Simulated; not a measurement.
## Formation energy of RaTe in the CsCl-type structure

The computed numbers are results of PBEsol, scalar-relativistic (no spin polarisation) in a plane-wave PAW code at 600 eV, 6×6×6 k-mesh, Gaussian smearing of 0.05 eV. The datasets are the program's generated set soft_2.

This is a trial structure: the heavier alkaline earths' oxides and chalcogenides take the rock-salt structure.

Symmetry: Pm-3m, No. 221, cubic system. The conventional cell has a = 4.259 Å, b = 4.259 Å, c = 4.259 Å, α = 90.00°, β = 90.00°, γ = 90.00°. Ra (site symmetry m-3m) has 8 Te at 3.69 Å as nearest neighbours. Te (site symmetry m-3m) has 8 Ra at 3.69 Å as nearest neighbours. (Neighbours are counted to 15 % beyond the shortest distance.)

The elements were computed in their standard states with the same datasets, cutoff and functional (metals past bismuth relaxed, though not below 94.5 % of their measured volumes, the rest of the way estimated from pressure and bulk modulus). Total energies depend on the potentials used, so only differences within one code and one set of settings carry meaning.

Energy of the relaxed cell (2 atoms, smearing extrapolated to zero): -22090.032 eV. Elements, in eV/atom: Ra -15185.392, Te -6901.514.

Q: What is the formation energy?

A: [-22090.032 − (1 × -15185.392 + 1 × -6901.514)] / 2 = -1.56 eV/atom, or -151 kJ per mole of atoms.

The value is for 0 K, without zero-point energy. A negative value shows stability against the elements alone, not against other compounds or structures.

Formal charges Ra²⁺, Te²⁻ balance and leave closed shells on every ion, so a band insulator is expected, and the gap is 1.03 eV.

Kohn–Sham gaps of semilocal functionals lie under measured ones, often by a third or more. These numbers lack spin–orbit coupling.

Time and hardware: 5 of the runs behind this (PBEsol single point; inputs of 2 atoms) needed 1.1 to 3.9 s of wall time each (median 1.5 s), on 4 threads (processor not recorded). Launch command: `dft run input.yaml --threads 4 --pin off --max-ram 4096MiB --backend cpu --events-out ev --progress --plain --runs-dir out`. The program was a development build.
